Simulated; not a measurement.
PbS:
```cif
data_PbS
_chemical_formula_sum 'S1 Pb1'
_space_group_name_H-M_alt 'P 1'
_space_group_IT_number 1
_cell_length_a 4.62671
_cell_length_b 4.62671
_cell_length_c 4.62671
_cell_angle_alpha 60.000
_cell_angle_beta 60.000
_cell_angle_gamma 60.000
loop_
_space_group_symop_operation_xyz
  'x, y, z'
loop_
_atom_site_label
_atom_site_type_symbol
_atom_site_fract_x
_atom_site_fract_y
_atom_site_fract_z
_atom_site_occupancy
S1 S 0.25000 0.25000 0.25000 1
Pb1 Pb 0.00000 0.00000 0.00000 1
```

This is the PBEsol-relaxed structure.

Task: All from PBEsol in a plane-wave PAW code, unless another level is named. Predict the HSE06 gap on the PBEsol cell.

Result: 1.22 eV.

Task: Next, the smallest direct gap on the standard path?

Result: 1.15 eV.

Task: Give the formation energy from the elements (no fitted shifts).

Result: -0.28 eV/atom.

Task: What about the gap with spin–orbit coupling?

Result: 0.54 eV.

Task: What about the weight of the conduction-edge state by species (Voronoi cells)?

Result: Pb 70 %, S 30 %.

Task: What about the conduction-band minimum?

Result: at X (3 equivalent valleys).

Space group F-43m (zinc blende). The start of the workflow was typed in or built on a structure type; neither database checked (COD, Materials Project) lists it. It is not the phase usual at ambient conditions (space group No. 225). The cell was relaxed with PBEsol under the symmetry of its start. At this level the phase is mechanically unstable. The references are the lowest solids computed at this level, not always the standard phases. Scalar-relativistic: spin–orbit coupling is off unless named, which matters more the heavier the elements.

Potentials: the earlier of the program's two PAW sets. The files were generated under PBE; for other functionals the program regenerates the frozen cores, and for LDA and PBEsol the local potential too.
